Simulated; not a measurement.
Crystals of one structure type (fluorite or antifluorite type) and one family of elements, relaxed and computed with DFT-PBE with PAW potentials.

```csv
crystal,V (Å³/atom),B₀ by P(V) fit (GPa)
MoSe2,19.86,?
WSe2,19.87,125
Te2Mo,24.56,91.3
Te2W,24.59,99.3
```

**Question.** Fit a straight line to ln B₀ against ln V and predict the withheld value.

**Answer.** Least squares on the 3 shown rows: ln B₀ = -1.28 × ln V + (8.654), with a scatter of 3 %. For MoSe2 this gives 125. The run itself gave 113, outside the scatter: the line misses something about this case.

Constructed cells (a structure type filled with these elements, in neither database checked): MoSe2, fluorite or antifluorite type; WSe2, fluorite or antifluorite type; Te2Mo, fluorite or antifluorite type; Te2W, fluorite or antifluorite type. Not the usual ambient phase: MoSe2, fluorite or antifluorite type; WSe2, fluorite or antifluorite type; Te2Mo, fluorite or antifluorite type. All cells were relaxed under the symmetry of their starts (and spin orders); stability against distortions was not tested throughout. Rows with no word on spin ran without spin polarisation. Spin–orbit coupling is left out wherever it is not named.

Potentials: the later of the program's two PAW sets.
